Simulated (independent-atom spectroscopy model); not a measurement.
Model calculation of the specular X-ray reflectivity by Parratt recursion with Névot-Croce roughness and Henke factors; no beam divergence or background; θ is the grazing angle of incidence, not 2θ. Photon energy 6930.3 eV (λ = 1.7890 Å).

**Question.** A film of WS₂ lies on SiO₂ (density 2.2 g/cm³, roughness 0.91 nm). What thickness, density and surface roughness give this curve?

```
θ (°)  log₁₀ R
 0.07    -0.01
 0.09    -0.02
 0.11    -0.02
 0.13    -0.03
 0.15    -0.03
 0.17    -0.04
 0.19    -0.04
 0.21    -0.05
 0.23    -0.05
 0.25    -0.06
 0.27    -0.07
 0.29    -0.08
 0.31    -0.09
 0.33    -0.11
 0.35    -0.14
 0.37    -0.18
 0.39    -0.29
 0.41    -0.51
 0.43    -0.73
 0.45    -0.94
 0.47    -0.99
 0.49    -1.34
 0.51    -1.27
 0.53    -1.33
 0.55    -1.72
 0.57    -1.64
 0.59    -1.55
 0.61    -1.84
 0.63    -2.12
 0.65    -1.86
 0.67    -1.86
 0.69    -2.22
 0.71    -2.41
 0.73    -2.12
 0.75    -2.12
 0.77    -2.47
 0.79    -2.71
 0.81    -2.39
 0.83    -2.34
 0.85    -2.63
 0.87    -3.00
 0.89    -2.71
 0.91    -2.56
 0.93    -2.74
 0.95    -3.17
 0.97    -3.07
 0.99    -2.80
 1.01    -2.85
 1.03    -3.21
 1.05    -3.43
 1.07    -3.11
 1.09    -3.01
 1.11    -3.22
 1.13    -3.63
 1.15    -3.48
 1.17    -3.24
 1.19    -3.29
 1.21    -3.63
 1.23    -3.86
 1.25    -3.55
```

**Answer.** The curve was made with thickness 53.1 nm, density 6.73 g/cm³ and roughness 0.7 nm. In a fit the fringe spacing fixes the thickness, the fringe contrast, and the critical angle where the film's is the higher one, the density, and the decay at high angle the roughness. Three successive clear minima on this grid, from 1.05° to 1.23°, give λ/(2Δsin θ) ≈ 57 nm without a refraction correction.
